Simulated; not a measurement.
Unnamed-code input:

Unnamed-code input:
```yaml
crystal:
  lattice:
    - [-1.6085494222, 1.6085494222, 3.9365008125]
    - [1.6085494222, -1.6085494222, 3.9365008125]
    - [1.6085494222, 1.6085494222, -3.9365008125]
  atoms:
    - { symbol: Si, position: [0.6648908682, 0.6648908682, 0.0] }
    - { symbol: Si, position: [0.3351091318, 0.3351091318, 0.0] }
    - { symbol: Mo, position: [0.0, 0.0, 0.0] }
kpoints:
  mp_grid: { grid: [18, 18, 18] }
basis: { xc_grid: 2 }
hamiltonian:
  xc: pbe
  pseudopotentials: { paw: { folder: ./paw }, kind: paw }
scf:
  occupations: { method: gaussian, width: 0.05 }
relax:
  f_tol: 0.01
  max_steps: 60
  cell: { stress_tol: 0.015 }
output: { eigenvalues: true }
```

Output (shortened):

```
Relaxation: its limit of steps is 60 (relax.max_steps)
Pseudopotentials: kind: paw
Pseudopotential: Si, paw, valence charge 4
Pseudopotential: Mo, paw, valence charge 14
Functional definition: PBE
Crystal: 3 atoms, lattice volume = 40.742 Å³
Basis set: ecut = 420 eV, 793 PW (Γ), exchange–correlation on 64×64×64 points (8 copies of the dense FFT grid, shifted against one another)
Bands: 15, of which v1, the nominal top of the filled ones, is band 11 counted from 1 (10 counted from 0)
Symmetry: 16 space group operations
Space group: I4/mmm (ITA 139), of the structure as read, at distance tolerance 3.4e-5 Å
k-points: 480 of 5832
Initial density: superposition of atomic densities (chi_scale 0.1, normalization cell, long waves kept (reshape's long-wave potential 0.00 eV rms))
Initial wavefunctions: pseudopotential atomic-orbital guess
Eigensolver: davidson
Functional: x = pbe(κ = 0.804, μ = 0.2195149727645171), c = pbe(β = 0.06672455060314922)
SCF iter   1: F=—  HF=-6230.398444 eV  |F-HF|=—  |Δ(HF+E_count)|=         —  Δρ=9.27e-2  dr2=5.41e0  ethr=3.10e-3  ⟨swp⟩=6.0  Hψ=44020  notcnv=0
all-band conjugate gradients solve this SCF's bands
preconditioner: auto → Kerker (q_TF=auto, 2.462 Å⁻¹)
SCF iter   2: F=—  HF=-6229.212546 eV  |F-HF|=—  |Δ(HF+E_count)|=    1.19e0  Δρ=3.05e-2  dr2=2.79e-1  ethr=3.10e-3  ⟨swp⟩=2.5  Hψ=18077  notcnv=0  defer=19
SCF iter   3: F=—  HF=-6229.172259 eV  |F-HF|=—  |Δ(HF+E_count)|=   4.03e-2  Δρ=1.50e-2  dr2=6.69e-2  ethr=1.27e-3  ⟨swp⟩=2.3  Hψ=10638  notcnv=0  defer=19
SCF iter   4: F=—  HF=-6229.161607 eV  |F-HF|=—  |Δ(HF+E_count)|=   1.07e-2  Δρ=2.63e-3  dr2=3.07e-3  ethr=3.04e-4  ⟨swp⟩=2.8  Hψ=12307  notcnv=0  defer=19
SCF iter   5: F=—  HF=-6229.160859 eV  |F-HF|=—  |Δ(HF+E_count)|=   7.48e-4  Δρ=3.49e-4  dr2=8.99e-5  ethr=1.40e-5  ⟨swp⟩=2.8  Hψ=11949  notcnv=0  defer=19
SCF iter   6: F=—  HF=-6229.160854 eV  |F-HF|=—  |Δ(HF+E_count)|=   5.15e-6  Δρ=3.55e-5  dr2=7.03e-7  ethr=4.09e-7  ⟨swp⟩=2.2  Hψ=9259  notcnv=0  defer=19
SCF iter   7: F=-6229.160854 eV  HF=-6229.160854 eV  |F-HF|=4.42e-9  |Δ(HF+E_count)|=   8.98e-8  Δρ=5.77e-6  dr2=1.34e-8  ethr=4.55e-10  ⟨swp⟩=5.7  Hψ=33310  notcnv=0
SCF 1 converged in 7 iterations: F = -6229.160854 eV  dr2 = 1.34e-8
relax step   1: F+E_penalty+E_count = -6229.16085392 eV  Δ(F+E_penalty+E_count) = +0.000e0 eV  max|allowed force component| = 2.818e-3 eV/Å  Δτ_max = 0.0000 Å  P = -0.006 GPa  Ω = 40.742 Å³  (7 SCF iters, dr2 threshold 1.00e-7 eV, accepted)
Crystal: 3 atoms, lattice volume = 40.742 Å³
Initial density: handed on by an earlier stage of this run
Initial wavefunctions: pseudopotential atomic-orbital guess (no wavefunctions were taken with the density)
iter 1 solved again at ethr=3.74e-8 eV; its pass at ethr=3.10e-3 eV (dr2=8.23e-6 eV) is discarded
SCF iter   1: F=—  HF=-6229.160842 eV  |F-HF|=—  |Δ(HF+E_count)|=         —  Δρ=5.69e-6  dr2=1.28e-8  ethr=3.74e-8  ⟨swp⟩=3.1  Hψ=62689  notcnv=0
preconditioner: auto → Kerker (q_TF=auto, 2.462 Å⁻¹)
SCF iter   2: F=—  HF=-6229.160854 eV  |F-HF|=—  |Δ(HF+E_count)|=   1.15e-5  Δρ=3.63e-6  dr2=4.79e-9  ethr=5.80e-11  ⟨swp⟩=2.0  Hψ=11040  notcnv=0
SCF iter   3: F=—  HF=-6229.160854 eV  |F-HF|=—  |Δ(HF+E_count)|=  9.09e-12  Δρ=7.87e-7  dr2=3.45e-10  ethr=2.18e-11  ⟨swp⟩=1.5  Hψ=8813  notcnv=0
SCF iter   4: F=—  HF=-6229.160854 eV  |F-HF|=—  |Δ(HF+E_count)|=  2.73e-11  Δρ=2.03e-7  dr2=8.11e-12  ethr=1.57e-12  ⟨swp⟩=2.6  Hψ=10407  notcnv=0
SCF iter   5: F=-6229.160854 eV  HF=-6229.160854 eV  |F-HF|=0.00e0  |Δ(HF+E_count)|=  1.82e-12  Δρ=4.37e-8  dr2=1.41e-12  ethr=1.00e-12  ⟨swp⟩=5.1  Hψ=27192  notcnv=0
SCF 2 converged in 5 iterations: F = -6229.160854 eV  dr2 = 1.41e-12
relax step   2: F+E_penalty+E_count = -6229.16085392 eV  Δ(F+E_penalty+E_count) = -3.925e-9 eV  max|allowed force component| = 2.860e-3 eV/Å  Δτ_max = 0.0000 Å  P = -0.006 GPa  Ω = 40.742 Å³  stress off target by 1.30e-2 GPa  SCF on the basis re-selected at this cell (its energy is not comparable with the rows above)  (5 SCF iters)
basis re-selected at this cell: Δ(F+E_penalty+E_count) = -3.925e-9 eV, ΔP = +0.000 GPa vs the last step
the relaxation is at rest under the 16 symmetry operations that the run kept from its start: a minimum is not shown …
SCF converged after 5 iterations
Stability not checked (too_few_readings)
Free energy (F): -6229.160854 eV
Harris-Foulkes:  -6229.160854 eV  (|F-HF|=0.00e0)
Internal energy: -6229.160549 eV  (E = F + TS)
E sigma→0 (E₀):  -6229.160701 eV
Entropy (-TS):   -0.000305 eV (-0.102 meV/atom)
Fermi energy:    15.721203 eV
--- Per-component energies (eV) ---
  E_band       = -51.635165
  E_kinetic    = 510.975899
  E_local      = -1138.378161  (includes V_loc(G=0)·N_el)
  E_nonlocal   = 192.322964
  E_hartree    = 433.405368
  E_xc         = -292.887318
  E_vxc        = -320.414591  (∫ρ·V_xc dr)
  E_paw        = -4234.986881  (= ΣΔE_a)
  E_vpaw       = -162.952092  (= ΣTr[D̂ρ^β])
  E_aug_tail   = 0.000123  (compensation charges beyond the density's cutoff)
  E_ewald      = -1699.612543
  E_smearing   = -0.000305  (= −TS)
  E_closure    =  0.000000  (closes the sum)
  Σ components = -6229.160854   (vs F -6229.160854, Δ=0.00e0)
  [band-id]    e_kinetic+e_local+e_nonlocal+2·e_hartree+e_vxc+e_vpaw+e_augmentation_tail = -51.635122   (vs E_band -51.635165, Δ=4.37e-5)
--- Forces (eV/Å), atoms counted from 1 ---
  atom   1  Si     0.00000000     0.00000000     0.00285956
  atom   2  Si     0.00000000     0.00000000    -0.00285956
  atom   3  Mo     0.00000000     0.00000000     0.00000000
  max |Σ_I F_I| component: 1.39e-17 eV/Å
--- Stress (GPa, compression-positive) ---
       -0.013045       0.000000       0.000000
        0.000000      -0.013045       0.000000
        0.000000       0.000000       0.009106
  P = ⅓ Tr σ = -0.0057 GPa (-0.057 kbar)
  The stress holds the Pulay correction. Without it, at fixed plane waves, as pw.x and ABINIT print it: P = -0.0272 GPa
  The stress includes an estimate of the error left by incomplete SCF convergence (largest component -0.0001 GPa).
--- Band table (eV; the first three rows and the last of 480) ---
  k-point 0: bands = ["-45.0167", "-19.1531", "-19.0841", "-19.0841", "2.4014", "9.4138", "12.2993", "12.7312", "13.1365", "13.1365", "16.0760", "18.7957", "18.9718", "19.1914", "19.1914"]
  k-point 1: bands = ["-45.0157", "-19.1516", "-19.0914", "-19.0903", "2.4961", "9.4983", "11.9311", "12.7559", "12.8943", "13.5410", "15.7120", "18.4718", "19.0509", "19.1415", "19.2374"]
  k-point 2: bands = ["-45.0128", "-19.1475", "-19.1119", "-19.1081", "2.7759", "9.7343", "11.4080", "12.3067", "12.8334", "14.1075", "14.8420", "18.0071", "18.9787", "19.3460", "19.3795"]
  k-point 479: bands = ["-45.0162", "-19.1758", "-19.0858", "-19.0858", "4.2745", "5.6874", "12.2664", "13.5732", "15.1523", "15.1523", "15.2370", "15.2370", "16.2061", "20.4136", "20.7062"]
  band table: 15 of 15 bands, residual norms ≤ 1.0e-3 eV
--- Relaxed structure (1 steps of the walk, 1 accepted, 1 SCFs on fresh bases) ---
  F+E_penalty+E_count = -6229.16085392 eV   max|allowed force component| = 2.860e-3 eV/Å   (the final SCF, on the basis selected at the relaxed cell)
to start a new deck from the relaxed geometry:
  cell:  # Å, volume = 40.7417 Å³
    - [-1.6085494222, 1.6085494222, 3.9365008125]
    - [1.6085494222, -1.6085494222, 3.9365008125]
    - [1.6085494222, 1.6085494222, -3.9365008125]
  atoms:
    - { symbol: Si, position: [0.6648908681999999, 0.6648908681999999, 0.0] }
    - { symbol: Si, position: [0.3351091318, 0.3351091318, 0.0] }
    - { symbol: Mo, position: [0.0, 0.0, 0.0] }
```

Cost: around 22 core-seconds (rough) on shared cores.

The cell was relaxed with PBE under the symmetry of its start. No spin polarisation was allowed. Scalar-relativistic: spin–orbit coupling is off unless named, which matters more the heavier the elements.

Potentials: the earlier of the program's two PAW sets.

The unnamed code is a plane-wave DFT program.
